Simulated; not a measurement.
The relaxed structure here is a generated cell of W2C: the first start was made by a random draw of sites in a space group, and the end was not matched to a known phase here, so it may be hypothetical.

One stationary structure of W$_{2}$C. Space group Cmmm (No. 65). These are PBEsol (plane waves to 420 eV, PAW, scalar-relativistic) values and carry that method's errors.

Space group Cmmm (No. 65); a = 8.5058 Å, b = 9.7216 Å, c = 4.6279 Å, α = 90.00°, β = 90.00°, γ = 90.00°

| atom | site | symmetry | x | y | z |
|---|---|---|---|---|---|
| C | 2d | mmm | 0.5000 | 0.5000 | 0.5000 |
| C | 4j | m2m | 0.5000 | 0.3524 | 0.5000 |
| W | 4f | ..2/m | 0.2500 | 0.2500 | 0.5000 |
| W | 2b | mmm | 0.0000 | 0.5000 | 0.0000 |
| W | 2c | mmm | 0.0000 | 0.5000 | 0.5000 |
| W | 4h | 2mm | 0.2759 | 0.5000 | 0.5000 |
(The calculation used a cell of 9 atoms; values per cell refer to that cell.)

```yaml
volume_per_atom: 21.26 Å³
density: 9.89 g/cm³
band_gap: no gap (metallic)
Density of states at the Fermi level: about 1.1 states/eV/atom (0.05 eV Fermi–Dirac broadening, 8×8×10 k-mesh)
shortest_distances: C–C 1.44 Å; C–W 1.91 Å; W–W 2.31 Å
k-mesh: 8×8×10
```

Band energies at high-symmetry points (eV from the Fermi level; labels of this space group; no spin-orbit coupling), from −5 eV up to 0.9 eV:

```tsv
point	energies
Γ	-4.87 -4.64 -4.26 -4.12 -3.92 -3.91 -3.20 -2.45 -2.05 -1.67 -1.16 -0.91 -0.75 -0.58 -0.52 -0.49 0.01 0.03 0.07 0.38
Y	-4.77 -4.52 -3.65 -3.43 -3.03 -2.79 -2.58 -2.28 -2.05 -1.76 -1.70 -1.41 -1.15 -1.01 -0.31 -0.24 -0.12 0.27 0.36 0.77 0.87
C0	-4.71 -4.51 -3.65 -3.44 -3.17 -2.83 -2.54 -2.37 -1.89 -1.65 -1.64 -1.33 -1.15 -0.98 -0.32 -0.22 -0.10 0.21 0.39 0.78 0.80 0.87
Σ0	-4.71 -4.51 -3.65 -3.44 -3.17 -2.83 -2.54 -2.37 -1.89 -1.65 -1.64 -1.33 -1.15 -0.98 -0.32 -0.22 -0.10 0.21 0.39 0.78 0.80 0.87
Z	-4.74 -4.20 -4.09 -3.71 -3.56 -3.52 -2.84 -2.46 -1.89 -1.76 -1.59 -1.42 -1.39 -0.96 -0.79 -0.16 0.08 0.26 0.43 0.49 0.53 0.72 0.73 0.77
A0	-4.46 -3.28 -3.19 -3.17 -3.10 -2.96 -2.87 -2.51 -1.94 -1.40 -1.31 -1.07 -0.57 -0.44 -0.31 -0.28 -0.12 0.08 0.15 0.27 0.60 0.70 0.73
E0	-4.46 -3.28 -3.19 -3.17 -3.10 -2.96 -2.87 -2.51 -1.94 -1.40 -1.31 -1.07 -0.57 -0.44 -0.31 -0.28 -0.12 0.08 0.15 0.27 0.60 0.70 0.73
T	-4.45 -3.30 -3.13 -3.11 -2.98 -2.96 -2.90 -2.71 -1.86 -1.58 -1.30 -1.10 -0.55 -0.44 -0.30 -0.29 -0.23 0.02 0.24 0.29 0.56 0.69 0.72
```

The calculation was run without spin polarisation, so magnetic states were not tested.

The run could not lose the symmetry of its start, so the end can be a saddle point.
